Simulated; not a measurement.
# Settings compared: NaZn4As3

Launch command:

```bash
dft run input.yaml --threads 1 --pin off --max-ram 2560MiB --backend cpu --events-out ev --progress --plain --runs-dir out
```

input.yaml:

```yaml
crystal:
  lattice:
    - [2.067851, 3.581617, 0.0]
    - [-2.067851, 3.581617, 0.0]
    - [0.0, -2.387745, 10.864804]
  atoms:
    - { symbol: Na, position: [0.5, 0.5, 0.5] }
    - { symbol: Zn, position: [0.09206, 0.09206, 0.27618] }
    - { symbol: Zn, position: [0.90794, 0.90794, 0.72382] }
    - { symbol: Zn, position: [0.3006, 0.3006, 0.9018] }
    - { symbol: Zn, position: [0.6994, 0.6994, 0.0982] }
    - { symbol: As, position: [0.22599, 0.22599, 0.67797] }
    - { symbol: As, position: [0.77401, 0.77401, 0.32203] }
    - { symbol: As, position: [0.0, 0.0, 0.0] }
  symmetry: { tolerance: 0.0003 }
kpoints:
  mp_grid: { grid: [5, 5, 5], shift: [0, 0, 0] }
magnetization:
  spin_polarized: false
scf:
  occupations: { method: fermi_dirac, width: 0.0189 }
hamiltonian:
  pseudopotentials: { kind: paw }
  xc: r2scan
basis:
  ecutwfc: 500
output:
  forces: true
  stress: true
  eigenvalues: true
```

Origin of the cell: a database entry, scaled a little.

Output of this run (shortened):

```
Warning: crystal.lattice misses the space group found at crystal.symmetry.tolerance 3.0e-4 in a digit that the deck types, which is why this is a warning: making the lattice exact moves one o […]
Pseudopotentials: kind: paw
Pseudopotential: Na, paw, valence charge 9, recommended cutoff 500 eV (meta_gga), Na.paw
Pseudopotential: Zn, paw, valence charge 12, recommended cutoff 500 eV (meta_gga), Zn.paw
Pseudopotential: As, paw, valence charge 15, recommended cutoff 500 eV (meta_gga), As.paw
Functional definition: r2SCAN
  exchange = r2scan_x(k0 = k0, k1 = k1, a1 = a1)
  correlation = r2scan_c
Crystal: 8 atoms, lattice volume = 160.935 Å³
Basis set: ecut = 500 eV, 4077 PW (Γ), exchange–correlation on 128×128×360 points (64 copies of the dense FFT grid, shifted against one another)
Bands: 62, of which v1, the nominal top of the filled ones, is band 51 counted from 1 (50 counted from 0)
[… 12 lines left out …]
Initial density: superposition of atomic densities (neutral atoms: chi_scale 0, normalization atom), corrected by the library's trained network
Functional: x = r2scan, c = r2scan; τ floored in thin density (d = 2e-4 eV/Å³)
SCF iter   1: F=—  HF=-29387.811310 eV  Δρ=1.58e-2  dr2=2.36e-1  dr2_τ=1.50e-2  defer=7
SCF iter   2: F=—  HF=-29387.793340 eV  Δρ=2.49e-3  dr2=2.08e-2  dr2_τ=1.03e-3  defer=79
SCF iter   3: F=—  HF=-29387.788221 eV  Δρ=3.40e-3  dr2=1.39e-2  dr2_τ=1.05e-4  defer=41
SCF iter   4: F=—  HF=-29387.786620 eV  Δρ=8.94e-4  dr2=1.85e-3  dr2_τ=1.63e-5  defer=41
SCF iter   5: F=—  HF=-29387.786467 eV  Δρ=2.86e-4  dr2=2.19e-4  dr2_τ=2.54e-6  defer=41
SCF iter   6: F=—  HF=-29387.786548 eV  Δρ=1.33e-4  dr2=4.30e-5  dr2_τ=4.06e-7  defer=41
SCF iter   7: F=—  HF=-29387.786595 eV  Δρ=8.35e-5  dr2=8.26e-6  dr2_τ=8.24e-8  defer=41
SCF iter   8: F=—  HF=-29387.786592 eV  Δρ=2.72e-5  dr2=1.42e-6  dr2_τ=1.39e-8  defer=41
SCF iter   9: F=—  HF=-29387.786593 eV  Δρ=8.24e-6  dr2=1.55e-7  dr2_τ=1.17e-9  defer=41
SCF iter  10: F=-29387.786593 eV  HF=-29387.786593 eV  Δρ=3.04e-6  dr2=1.29e-8  dr2_τ=2.17e-10
SCF 1 converged in 10 iterations: F = -29387.786593 eV  dr2 = 1.29e-8
SCF converged after 10 iterations
Free energy (F): -29387.786593 eV
Harris-Foulkes:  -29387.786593 eV  (|F-HF|=2.72e-9)
Internal energy: -29387.786593 eV  (E = F + TS)
E sigma→0 (E₀):  -29387.786593 eV
Entropy (-TS):   -0.000000 eV (-0.000 meV/atom)
Fermi energy:    8.468013 eV
--- Per-component energies (eV) ---
  E_band       = -920.972667
  E_kinetic    = 954.016419
  E_local      = -14198.022282  (includes V_loc(G=0)·N_el)
  E_nonlocal   = 574.803291
  E_hartree    = 6636.582120
  E_xc         = -755.969146
  E_vxc        = -523.751848  (∫ρ·V_xc dr)
  E_paw        = -13209.051946  (= ΣΔE_a)
  E_vpaw       = -1031.117719  (= ΣTr[D̂ρ^β])
  E_aug_tail   = -0.000251  (compensation charges beyond the density's cutoff)
  E_vtau       = 29.930101  (kinetic-family band-sum trace: ∫τ·v_τ [+ j·A + Jᵃ·Aᵃ] dr)
  E_ewald      = -9385.015832
  E_core_change = -5.128965  (= ΣΔE_core)
  E_smearing   = -0.000000  (= −TS)
  Σ components = -29387.786593   (vs F -29387.786593, Δ=0.00e0)
--- Forces (eV/Å), atoms counted from 1 ---
  atom   1  Na    -0.000000     0.000000     0.000000
[… 2 lines left out …]
  atom   4  Zn     0.000000    -0.000000     0.054890
  atom   5  Zn     0.000000     0.000000    -0.054890
  atom   6  As    -0.000000     0.000000    -0.043118
  atom   7  As    -0.000000    -0.000000     0.043118
  atom   8  As     0.000000    -0.000000     0.000000
  max |Σ_I F_I| component: 1.16e-17 eV/Å
--- Stress (GPa, compression-positive) ---
        0.162487       0.000000      -0.000000
       -0.000000       0.162487      -0.000000
        0.000000      -0.000000       0.367935
  P = ⅓ Tr σ = 0.2310 GPa (2.310 kbar)
```

The same input was run again with these changes:

1. `scf.mixing.algorithm` default → anderson; `scf.mixing.beta` default → 0.9; `scf.mixing.ndim` default → 8
2. `hamiltonian.xc` r2scan → pbesol
3. `scf.mixing.algorithm` default → broyden; `scf.mixing.beta` default → 0.9
4. `magnetization.spin_polarized` false → "yes please"; `scf.max_iter` default → 100; typed moments: none

| run | end | SCF iterations | P (GPa) | max force component (eV/Å) | moment (μB) | ΔE(σ→0) (meV/atom) |
| --- | --- | --- | --- | --- | --- | --- |
| base | converged | 10 | 0.23 | 0.055 | – | 0 |
| 1 | converged | 10 | 0.23 | 0.055 | – | 0.00 |
| 2 | converged | 7 | -0.62 | 0.115 | – | – |
| 3 | converged | 10 | 0.23 | 0.055 | – | 0.00 |
| 4 | input refused | 0 | – | – | – | – |

Energies are compared only where functional, datasets, charge and starting cell are the same.

Run 2: the k mesh is coarse if the cell is a metal.

The base run took 19 s on 1 thread of Intel(R) Xeon(R) Platinum 8488C (Sapphire Rapids), with other jobs on the host, peak memory 0.97 GiB, from the program's own first density.
